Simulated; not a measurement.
The relaxed structure here is a generated cell of ZrN: the first start was made by a random draw of sites in a space group, and the end was not matched to a known phase here, so it may be hypothetical. Known forms of ZrN include space group No. 225.

One stationary structure of ZrN. Space group Fd-3m (No. 227), AFLOW prototype AB_cF16_227_a_b (B32, as in NaTl). Level of theory: PBE (plane waves to 420 eV, PAW, scalar-relativistic).

```cif
data_N8Zr8
_chemical_formula_sum 'N8 Zr8'
_space_group_name_H-M_alt 'Fd-3m :1'
_space_group_IT_number 227
_space_group_name_Hall 'F 4d 2 3 -1d'
_cell_length_a 5.90858
_cell_length_b 5.90858
_cell_length_c 5.90858
_cell_angle_alpha 90.000
_cell_angle_beta 90.000
_cell_angle_gamma 90.000
loop_
_atom_site_label
_atom_site_type_symbol
_atom_site_symmetry_multiplicity
_atom_site_Wyckoff_symbol
_atom_site_fract_x
_atom_site_fract_y
_atom_site_fract_z
_atom_site_occupancy
N1 N 8 a 0.00000 0.00000 0.00000 1
Zr1 Zr 8 b 0.50000 0.50000 0.50000 1
```
(The calculation used a cell of 4 atoms; values per cell refer to that cell.)

| Property | Result |
|---|---|
| Volume per atom | 12.89 Å³ |
| Band gap | zero (metallic) |
| Density of states at the Fermi level | about 0.69 states/eV/atom (0.05 eV Fermi–Dirac broadening, 14×14×14 k-mesh) |
| Shortest distances | N–N 2.56 Å; N–Zr 2.56 Å; Zr–Zr 2.56 Å |
| k-mesh | 14×14×14 |

No spin polarisation in the result.

The run could not lose the symmetry of its start, so the end can be a saddle point.

All atoms sit on sites fixed by symmetry, so only the cell could relax.
